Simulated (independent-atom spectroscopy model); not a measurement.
X-ray reflectivity of NbN / GaAs / Au / SrTiO₃

Calculated: specular X-ray reflectivity by Parratt recursion with Névot-Croce roughness and Henke factors; no beam divergence or background; θ is the grazing angle of incidence, not 2θ. Photon energy 10000 eV; layers from the top.

| layer | density (g/cm³) | thickness (nm) | roughness of its top (nm) |
| --- | --- | --- | --- |
| NbN | 8.02 | 44.6 | 0.62 |
| GaAs | 4.67 | 31.4 | 0.68 |
| Au | 18.46 | 9.4 | 0.18 |
| SrTiO₃ | 5.12 | substrate | 0.94 |

(θ (°), log₁₀ R): (0.060, -0.01), (0.070, -0.01), (0.080, -0.01), (0.090, -0.01), (0.100, -0.01), (0.110, -0.01), (0.120, -0.01), (0.130, -0.01), (0.140, -0.02), (0.150, -0.02), (0.160, -0.02), (0.170, -0.02), (0.180, -0.02), (0.190, -0.02), (0.200, -0.03), (0.210, -0.03), (0.220, -0.03), (0.230, -0.03), (0.240, -0.04), (0.250, -0.04), (0.260, -0.05), (0.270, -0.06), (0.280, -0.07), (0.290, -0.08), (0.300, -0.11), (0.310, -0.19), (0.320, -0.55), (0.330, -0.43), (0.340, -0.87), (0.350, -0.53), (0.360, -1.54), (0.370, -0.42), (0.380, -0.57), (0.390, -1.30), (0.400, -0.54), (0.410, -0.63), (0.420, -1.38), (0.430, -0.63), (0.440, -0.64), (0.450, -1.12), (0.460, -0.80), (0.470, -0.66), (0.480, -1.01), (0.490, -1.62), (0.500, -1.10), (0.510, -1.22), (0.520, -2.19), (0.530, -1.59), (0.540, -1.31), (0.550, -1.53), (0.560, -2.36), (0.570, -2.91), (0.580, -1.97), (0.590, -1.75), (0.600, -1.96), (0.610, -3.35), (0.620, -2.21), (0.630, -1.76), (0.640, -1.94), (0.650, -2.49)

The reflectivity stays below one half from 0.32° on. Away from its ends the grid shows 10 minima deeper than 0.02 in log₁₀ R, and log₁₀ R is -2.5 at 0.65°.
